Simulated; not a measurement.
SrSnO$_{3}$:
```yaml
crystal:
  lattice:
    - [4.05454, 0.00000, 0.00000]
    - [0.00000, 4.05454, 0.00000]
    - [0.00000, 0.00000, 4.05454]
  atoms:
    - { symbol: Sr, position: [0.00000, 0.00000, 0.00000] }
    - { symbol: Sn, position: [0.50000, 0.50000, 0.50000] }
    - { symbol: O, position: [0.00000, 0.50000, 0.50000] }
    - { symbol: O, position: [0.50000, 0.50000, 0.00000] }
    - { symbol: O, position: [0.50000, 0.00000, 0.50000] }
```

Relaxed with HSE06. Special points in fractions of this cell's reciprocal vectors: Γ (0.000, 0.000, 0.000); X (0.000, 0.500, 0.000); M (0.500, 0.500, 0.000); R (0.500, 0.500, 0.500).

### Question
List the band energies nearest the valence-band maximum at these points for HSE06 (plane waves, PAW).

### Answer
In eV from the valence-band maximum; about four levels below and three above (degenerate sets whole), none deeper than 8.9 eV; points with the same levels are listed once.

```
k                                below            above
-  -----------------------------------  ---------------
Γ  -1.18 -1.18 -1.18 -0.82 -0.82 -0.82   3.21 6.93 6.93
X              -1.39 -1.39 -1.22 -1.22   7.41 8.63 8.71
M              -1.80 -1.80 -0.45 -0.07  8.98 9.59 10.60
R           -0.43 -0.43 0.00 0.00 0.00   7.32 7.32 7.32
```

Space group Pm-3m (cubic perovskite). A made-up cell: these elements were put on the sites of a structure type; the Crystallography Open Database files this formula in space group No. 221, but the cells were not matched. Whether it is the stable phase at ambient conditions was not checked. The HSE06 relaxation kept the symmetry of its start; its stability against distortions is not shown here. The hybrid was solved on a coarse mesh, the path and, where they were found, the r²SCAN edge points; its band edges are the extreme levels among these. Spin–orbit coupling is left out wherever it is not named.

Potentials: the later of the program's two PAW sets.
